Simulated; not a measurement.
AgI:
Space group P6₃mc (No. 186); a = b = 4.4728 Å, c = 14.9693 Å, α = β = 90.00°, γ = 120.00°

```
atom  site  symmetry       x       y       z
----  ----  --------  ------  ------  ------
Ag      2a       3m.  0.0000  0.0000  0.3230
Ag      2b       3m.  0.6667  0.3333  0.4271
I       2a       3m.  0.0000  0.0000  0.0145
I       2b       3m.  0.6667  0.3333  0.2354
```

Relaxed with r²SCAN+D4.

Task: Decompose the optical modes at the zone centre into irreducible representations, and say which are infrared and Raman allowed.

Result: Point group 6mm: Γ_opt = 3A1 + 4B1 + 3E1 + 4E2. Infrared: A1, E1. Raman: A1, E1, E2.

Task: Assign frequencies (DFPT, r²SCAN+D4 in a plane-wave PAW code; without the LO–TO term).

Result: E2 14, B1 29, E2 29, E1 32, E1 73, E2 74, B1 78, A1 79, E2 96, E1 97, B1 115, A1 119, A1 121, B1 132 cm⁻¹.

Subscripts of B labels follow the axes of the standard setting.

Space group P6_3mc. The workflow started from a Materials Project entry (that database holds measured and hypothetical structures alike). Its sites differ from those of the usual phase in this space group: another stacking or structure type. The cell was relaxed with r²SCAN+D4 under the symmetry of its start; its stability against distortions is not shown here. The run is not spin-polarised. Spin–orbit coupling is left out wherever it is not named.

Potentials: the later of the program's two PAW sets.
